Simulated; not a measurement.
The relaxed structure here is a generated cell of Hf3N4: the first start was made by a random draw of sites in a space group, and the end was not matched to a known phase here, so it may be hypothetical.

The end point of a relaxation of Hf₃N₄. Computed with r2SCAN (plane waves to 500 eV, PAW, scalar-relativistic).

```xyz
7
Lattice="3.5057 0.0000 0.0000 0.0000 3.5057 0.0000 0.0000 0.0000 7.4666" Properties=species:S:1:pos:R:3 pbc="T T T"
Hf     0.0000     0.0000     3.7333
Hf     0.0000     1.7529     6.4123
Hf     1.7529     0.0000     1.0542
N      0.0000     0.0000     0.0000
N      1.7529     1.7529     4.4769
N      1.7529     1.7529     2.9897
N      1.7529     1.7529     0.0000
```

Find the space group and the Wyckoff positions (tolerance 0.01 Å).

Space group P-4m2 (No. 115); a = 3.506 Å, b = 3.506 Å, c = 7.467 Å, α = 90.00°, β = 90.00°, γ = 90.00°

```tsv
atom	site	symmetry	x	y	z
Hf	1d	-4m2	0.0000	0.0000	0.5000
Hf	2g	2mm.	0.5000	0.0000	0.1412
N	1a	-4m2	0.0000	0.0000	0.0000
N	2f	2mm.	0.5000	0.5000	0.4004
N	1b	-4m2	0.5000	0.5000	0.0000
```

Give the shortest distances between elements (the closest pairs, up to four, under 3.6 Å).

N–N 1.49 Å; Hf–N 2.05 Å; Hf–Hf 3.20 Å.

```yaml
volume_per_atom: 13.11 Å³
density: 10.70 g/cm³
band_gap: zero (metallic)
Density of states at the Fermi level: about 0.25 states/eV/atom (0.05 eV Fermi–Dirac broadening, 13×13×7 k-mesh)
```

The relaxed cell holds bonded N–N pairs (1.49 Å). No spin polarisation in the result.

The run could not lose the symmetry of its start: the end is stationary, and may be a saddle point rather than a minimum.
